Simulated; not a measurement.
TiAs₄Si₂:
```
CELL_PARAMETERS angstrom
      3.70062     0.00000     0.00000
     -1.85031     3.20483     0.00000
      0.00000     0.00000    46.00000
ATOMIC_POSITIONS crystal
  As 0.33333 0.66667 0.39394
  Si 0.66667 0.33333 0.41745
  As 0.66667 0.33333 0.46822
  Ti 0.00000 0.00000 0.50000
  As 0.33333 0.66667 0.53178
  Si 0.33333 0.66667 0.58255
  As 0.66667 0.33333 0.60606
```
Free-standing layer in the xy plane with vacuum along z and no interaction between images.

Relaxed with PBE.

Q: All from the unnamed program at the PBE level (PAW), unless another level is named. Give the electronic character.

A: metallic.

Q: What about the work function?

A: 4.62 eV.

Q: What about the gap with spin–orbit coupling?

A: none.

Space group P-3m1 (MA2Z4 (octahedral core, outer Z over the far inner Z)-type). The layer was typed in or built on a layer type; whether it exists free-standing was not checked. The PBE relaxation kept the symmetry of its start; its stability against distortions is not shown here. The run is not spin-polarised. Scalar-relativistic: spin–orbit coupling is off unless named, which matters more the heavier the elements.

Potentials: the later of the program's two PAW sets.
